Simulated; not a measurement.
Profile along the N–Cu line in Cu3N (ReO3 type, space group Pm-3m)

Cu₃N (ReO3 type, space group Pm-3m)

```
CELL_PARAMETERS angstrom
      3.78721     0.00000     0.00000
      0.00000     3.78721     0.00000
      0.00000     0.00000     3.78721
ATOMIC_POSITIONS crystal
  N  0.00000 0.00000 0.00000
  Cu 0.50000 0.00000 0.00000
  Cu 0.00000 0.00000 0.50000
  Cu 0.00000 0.50000 0.00000
```

Fields along a shortest N–Cu line of a {100} plane (1.89 Å), from N to Cu, interpolated on the slice's grid (step about 0.1 Å). Level of theory: r2SCAN (plane waves to 500 eV, PAW, scalar-relativistic). k mesh 9×9×9. Inside the PAW spheres the values are not all-electron values, and peaks at nuclei hang on which shells count as valence. Cu3N is run without spin polarisation. Cu3N was relaxed with its symmetry unable to fall.

```json
[
 {"distance from N (Å)": "0.00", "valence electron density (e/Å³)": "3.40", "electron localisation function": "x", "density of the highest valence band (e/Å³)": "0.000", "density of the lowest conduction band (e/Å³)": "0.225"},
 {"distance from N (Å)": "0.19", "valence electron density (e/Å³)": "3.51", "electron localisation function": "x", "density of the highest valence band (e/Å³)": "0.067", "density of the lowest conduction band (e/Å³)": "0.239"},
 {"distance from N (Å)": "0.38", "valence electron density (e/Å³)": "3.05", "electron localisation function": "x", "density of the highest valence band (e/Å³)": "0.139", "density of the lowest conduction band (e/Å³)": "0.210"},
 {"distance from N (Å)": "0.57", "valence electron density (e/Å³)": "1.89", "electron localisation function": "0.80", "density of the highest valence band (e/Å³)": "0.117", "density of the lowest conduction band (e/Å³)": "0.114"},
 {"distance from N (Å)": "0.76", "valence electron density (e/Å³)": "1.08", "electron localisation function": "0.71", "density of the highest valence band (e/Å³)": "0.063", "density of the lowest conduction band (e/Å³)": "0.034"},
 {"distance from N (Å)": "0.94", "valence electron density (e/Å³)": "0.78", "electron localisation function": "0.29", "density of the highest valence band (e/Å³)": "0.031", "density of the lowest conduction band (e/Å³)": "0.009"},
 {"distance from N (Å)": "1.13", "valence electron density (e/Å³)": "1.34", "electron localisation function": "0.15", "density of the highest valence band (e/Å³)": "0.020", "density of the lowest conduction band (e/Å³)": "0.031"},
 {"distance from N (Å)": "1.32", "valence electron density (e/Å³)": "4.78", "electron localisation function": "0.24", "density of the highest valence band (e/Å³)": "0.021", "density of the lowest conduction band (e/Å³)": "0.053"},
 {"distance from N (Å)": "1.51", "valence electron density (e/Å³)": "18.42", "electron localisation function": "x", "density of the highest valence band (e/Å³)": "0.017", "density of the lowest conduction band (e/Å³)": "0.029"},
 {"distance from N (Å)": "1.70", "valence electron density (e/Å³)": "49.31", "electron localisation function": "x", "density of the highest valence band (e/Å³)": "0.008", "density of the lowest conduction band (e/Å³)": "0.004"},
 {"distance from N (Å)": "1.89", "valence electron density (e/Å³)": "70.51", "electron localisation function": "x", "density of the highest valence band (e/Å³)": "0.004", "density of the lowest conduction band (e/Å³)": "0.006"}
]
```

x: too close to a nucleus for the ELF to mean much. Band densities are of whole bands, smooth part only.

Density on the N–Cu line (1.89 Å) at its midpoint: 0.78 e/Å³. ELF at that point: 0.29. ELF maximum in the middle third of the N–Cu line: 0.80, 0.7 Å from N.
